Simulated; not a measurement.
ZnSe:
```yaml
crystal:
  lattice:
    - [0.00000, 2.81681, 2.81681]
    - [2.81681, 0.00000, 2.81681]
    - [2.81681, 2.81681, 0.00000]
  atoms:
    - { symbol: Zn, position: [0.00000, 0.00000, 0.00000] }
    - { symbol: Se, position: [0.25000, 0.25000, 0.25000] }
```

This is the PBEsol-relaxed structure.

Task: All from DFT-PBEsol with PAW potentials, unless another level is named. Give the hole effective mass, band 3 of 3 at the edge.

Result: 0.096 along [100], 0.085 along [110], 0.082 along [111] (mₑ).

Task: Next, the band gap?

Result: 1.23 eV (direct).

Task: Give the weight of the valence-edge state by species (Voronoi cells).

Result: Se 78 %, Zn 22 %.

Space group F-43m (zinc blende). Symmetry was held in the PBEsol relaxation. Spin–orbit coupling is left out wherever it is not named.

Potentials: the earlier of the program's two PAW sets. The files were generated under PBE; for other functionals the program regenerates the frozen cores, and for LDA and PBEsol the local potential too.
